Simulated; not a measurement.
Co (fcc (Cu type)), relaxed with LDA (plane waves, PAW): a = b = c = 3.427 Å, α = β = γ = 90.00°.

* **spin order and moments (μB)**: ferromagnetic; net 1.56 per atom; largest site about 1.6

### Question
The same phase is relaxed and computed with PBE+D3(BJ) in the same code. What are the cell and these values now?

### Answer
a = b = c = 3.4867 Å, α = β = γ = 90.00°.

- spin order and moments (μB) = ferromagnetic; net 1.63 per atom; largest site about 1.7

Spin orders computed, not proven ground states: Co, fcc (Cu type) with LDA ferromagnetic; Co, fcc (Cu type) with PBE+D3(BJ) ferromagnetic. Not the usual ambient phase: Co, fcc (Cu type). All cells were relaxed under the symmetry of their starts (and spin orders); stability against distortions was not tested throughout.

Potentials: the later of the program's two PAW sets.

The program is a plane-wave DFT code.
